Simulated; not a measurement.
A starting guess for Se:

```xyz
3
Lattice="4.3662 0.0000 0.0000 -2.1831 3.7812 0.0000 0.0000 0.0000 4.9536" Properties=species:S:1:pos:R:3 pbc="T T T"
Se     0.9841     0.0000     4.1280
Se    -0.4921     0.8523     0.8256
Se     1.6910     2.9289     2.4768
```

What pressure and largest force component does plane-wave PAW r²SCAN find here?

1.3 GPa and 0.03 eV/Å.

Cell and atoms are relaxed under the start's symmetry. What changes?

The volume grows by 7.3 % and the energy changes by -6 meV/atom; space group P3_121. Structure at the end of this first relaxation, on a coarse k-mesh:
```xyz
3
Lattice="4.5066 0.0000 0.0000 -2.2533 3.9029 0.0000 0.0000 0.0000 4.9888" Properties=species:S:1:pos:R:3 pbc="T T T"
Se     0.9774     0.0000     4.1574
Se    -0.4887     0.8465     0.8315
Se     1.7646     3.0564     2.4944
```

Symmetry was held in the r²SCAN relaxation. A crystal of weakly bound chains computed without a dispersion correction: the cell and the soft elastic constants depend strongly on that.

Potentials: the earlier of the program's two PAW sets. The files were generated under PBE; for other functionals the program regenerates the frozen cores, and for LDA and PBEsol the local potential too.
